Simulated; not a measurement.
NaH:
```xyz
2
Lattice="0.0000 2.3449 2.3449 2.3449 0.0000 2.3449 2.3449 2.3449 0.0000" Properties=species:S:1:pos:R:3 pbc="T T T"
Na     0.0000     0.0000     0.0000
H      2.3449     2.3449     2.3449
```

Relaxed with LDA.

Question: Decompose the optical modes at the zone centre into irreducible representations, and say which are infrared and Raman allowed.

Answer: Point group m-3m: Γ_opt = T1u. Infrared: T1u. Raman: none.

Question: Assign frequencies (DFPT, plane-wave PAW LDA; without the LO–TO term).

Answer: T1u 561 cm⁻¹.

Space group Fm-3m (rock salt). The cell was relaxed with LDA under the symmetry of its start; phonons on a q-mesh show no instability.

Potentials: the later of the program's two PAW sets.
